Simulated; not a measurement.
FePO4:
```
FePO4
1.0
    3.90138     2.61612     0.00000
   -3.90138     2.61612     0.00000
    0.00000     0.00000     6.35712
Fe P O
2 2 8
Direct
  0.00000   0.00000   0.00000
  0.00000   0.00000   0.50000
  0.34882   0.65118   0.25000
  0.65118   0.34882   0.75000
  0.24095   0.75905   0.05135
  0.75905   0.24095   0.94865
  0.75905   0.24095   0.55135
  0.24095   0.75905   0.44865
  0.70846   0.77761   0.25000
  0.29154   0.22239   0.75000
  0.77761   0.70846   0.75000
  0.22239   0.29154   0.25000
```
The run is spin-polarised; directions of the spins, atom by atom: ↑ ↓ 0 0 0 0 0 0 0 0 0 0.

This is the r²SCAN-relaxed structure.

Task: All from the unnamed program at the r²SCAN level (PAW), unless another level is named. Estimate the smallest direct gap on the standard path.

Result: 1.56 eV.

Task: And the formation energy from the elements (no fitted shifts)?

Result: -2.07 eV/atom.

Task: And the band gap?

Result: 1.55 eV (indirect).

Space group Cmcm. The workflow started from a Materials Project entry (that database holds measured and hypothetical structures alike); the Crystallography Open Database copy checked does not list it. COD files the formula under space group No. 14, 61, 62, 152. Whether it is the stable phase at ambient conditions was not checked. The cell was relaxed with r²SCAN under the symmetry of its start, as lowered by the spin order; its stability against distortions is not shown here. Spin order of the final state: antiferromagnetic, chosen from 2 collinear starts compared on coarse meshes (ties went to the first, and starts can fall back to one state), not a proven ground state. Other orbital occupations within this spin state were not tried. No Hubbard U is applied. The references are the lowest solids computed at this level, not always the standard phases (solids in place of the gases).

Potentials: the later of the program's two PAW sets.
